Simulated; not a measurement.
## PaRe3 (BiF3-type structure)

Computed with an electronic-structure code (plane waves, PAW, 420 eV cutoff): LDA, scalar-relativistic, collinear spin, 8×8×8 k-mesh, Gaussian smearing of 0.05 eV. The datasets are the program's generated set soft_2.

```xyz
4
Lattice="0.0000 3.2199 3.2199 3.2199 0.0000 3.2199 3.2199 3.2199 0.0000" Properties=species:S:1:pos:R:3 pbc="T T T"
Pa    0.0000    0.0000    0.0000
Re    3.2199    3.2199    3.2199
Re    1.6100    1.6100    1.6100
Re    4.8299    4.8299    4.8299
```

The start was a prototype's sites filled with these elements, not a measured cell.

Magnetic state: non-magnetic, site spin moments none.

The cell has space group Fm-3m (read at 0.01 Å). In it the stress is -0.06, -0.06, -0.06, 0.00, 0.00, 0.00 GPa and the largest force component 0.000 eV/Å. Each change below starts from this cell, without further relaxation. Stress is in GPa, positive in compression, in the order xx, yy, zz, yz, xz, xy; energies are counted from the cell above and are free energies with the smearing's entropy, which match forces and stress in a metal.

Problem. What stress follows from an engineering strain of -1 % in zz, atoms carried along?

Solution. 3.62, 3.62, 0.81, 0.00, 0.00, 0.00 GPa; the energy changes by 1.3 meV per cell.
The stress across the strain changes more than along it (C12 over C11 with clamped atoms), which a stable cubic crystal can't show: the cell is unstable or the mesh too coarse.
The change of the stress over the strain gives a clamped-atom stiffness of about 87 GPa for this component, a secant value that lies under the elastic constant in tension and over it in compression, by several per cent for each per cent of strain.
In a harmonic crystal the energy would rise by V(½Cε² − σ₀ε), with σ₀ the stress of the unstrained cell, = 1.6 meV, close to the run's value; the rest has the sign of the anharmonic part, which a secant stiffness overstates.

1 move too small to change the energy by 0.15 meV is left out.

Spin–orbit coupling, which matters for such heavy elements, is left out. The starting moments died out; a magnetic state reached from other starts isn't excluded.

Of two timed runs behind this (inputs of 4 atoms), the shorter took 13 s of wall time and the longer 17 s, on 4 threads (processor not recorded). Of these: LDA single point, 17 s. The program was a development build.
